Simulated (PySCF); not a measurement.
A molecule has these computed properties:

```
Item                                                                                                  Value
-----------------------------------------------------------------------------------------------  ----------
dipole moment (M06-2X/def2-TZVP, PySCF; gas phase, geometry B3LYP-D3(BJ)/def2-SVP)                   2.85 D
orbital gap (M06-2X/def2-TZVP, PySCF; gas phase, geometry B3LYP-D3(BJ)/def2-SVP)                    9.10 eV
highest occupied level (PBE/def2-TZVP, PySCF; gas phase, geometry B3LYP-D3(BJ)/def2-SVP)           -6.10 eV
mean static polarisability (M06-2X/def2-TZVP, PySCF; gas phase, geometry B3LYP-D3(BJ)/def2-SVP)  36.0 bohr³
dipole moment (PBE/def2-TZVP, PySCF; gas phase, geometry B3LYP-D3(BJ)/def2-SVP)                      2.44 D
orbital gap (PBE/def2-TZVP, PySCF; gas phase, geometry B3LYP-D3(BJ)/def2-SVP)                       4.40 eV
highest occupied level (M06-2X/def2-TZVP, PySCF; gas phase, geometry B3LYP-D3(BJ)/def2-SVP)        -8.86 eV
mean static polarisability (PBE/def2-TZVP, PySCF; gas phase, geometry B3LYP-D3(BJ)/def2-SVP)     37.5 bohr³
```

**Question.** Which substance is it?
(A) CH6N2Si2 (SMILES N[Si@H]1C=N[SiH2]1)
(B) C4H6BFO (SMILES O=C1CCCB1F)
(C) C3H2F2O2 (SMILES C=C1OC(F)(F)O1)
(D) C3H2F2O (SMILES FC1(F)C=CO1)

**Answer.** D, C3H2F2O (SMILES FC1(F)C=CO1). The others differ: C4H6BFO (SMILES O=C1CCCB1F) has orbital gap 1.86 eV (PBE/def2-TZVP, PySCF) and mean static polarisability 61.1 bohr³ (PBE/def2-TZVP, PySCF); C3H2F2O2 (SMILES C=C1OC(F)(F)O1) has dipole moment 1.05 D (PBE/def2-TZVP, PySCF; gas phase, geometry TPSSh-D3(BJ)/def2-SVP) and orbital gap 5.74 eV (PBE/def2-TZVP, PySCF; gas phase, geometry TPSSh-D3(BJ)/def2-SVP); CH6N2Si2 (SMILES N[Si@H]1C=N[SiH2]1) has orbital gap 3.07 eV (PBE/def2-TZVP, PySCF) and highest occupied level -5.24 eV (PBE/def2-TZVP, PySCF).
